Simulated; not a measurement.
**How far is this LaSiRu from the hull?**

These are results of an electronic-structure code, DFT PBE, scalar-relativistic, plane waves, PAW, not measurements. All cells share a 420 eV cutoff and Γ-centred k meshes spaced at most about 0.3 Å⁻¹ (about 0.25 or finer for metals, 2π included). No spin polarisation.

Formation energies are uncorrected and refer to the elements' standard structures at the same level.

All energies are static (0 K, no zero-point motion).

The competitors are the elements and 17 reference phases of this chemical system (from databases or known types, among them La5Ru2, La5Si3, La5Si4, La7Ru3, LaRu2, LaSi, LaSi2, LaSi2Ru), relaxed at the same level; other known phases may be missing.

The candidate was reached from: random cell.

```cif
data_structure
_symmetry_space_group_name_H-M 'P-3m1'
_symmetry_Int_Tables_number 164
_cell_length_a 3.9118
_cell_length_b 3.9118
_cell_length_c 10.8934
_cell_angle_alpha 90.000
_cell_angle_beta 90.000
_cell_angle_gamma 120.000
_cell_volume 144.36
loop_
_atom_site_label
_atom_site_type_symbol
_atom_site_symmetry_multiplicity
_atom_site_Wyckoff_symbol
_atom_site_fract_x
_atom_site_fract_y
_atom_site_fract_z
_atom_site_occupancy
La1 La 2 d 0.33333 0.66667 0.75326 1
Si1 Si 2 d 0.33333 0.66667 0.45731 1
Ru1 Ru 2 d 0.33333 0.66667 0.03171 1
```

Problem. Where does it stand against these competitors?

Solution. Not the lowest form: another structure of the same formula lies lower. Its formation energy is -0.097 eV/atom. The lowest competing phase at this composition is this:

| phase | space group | source | share of atoms | ΔE_f (eV/atom) |
| --- | --- | --- | --- | --- |
| LaSiRu | P4/nmm (No. 129) | Materials Project | 1.0000 | -0.781 |

The candidate lies 0.68 eV/atom above this phase. The candidate matches no cell in the subsets of the Crystallography Open Database and the Materials Project at hand. A phase this far over the hull is unlikely to be made. It holds Si–Si nets (shortest 2.44 Å).
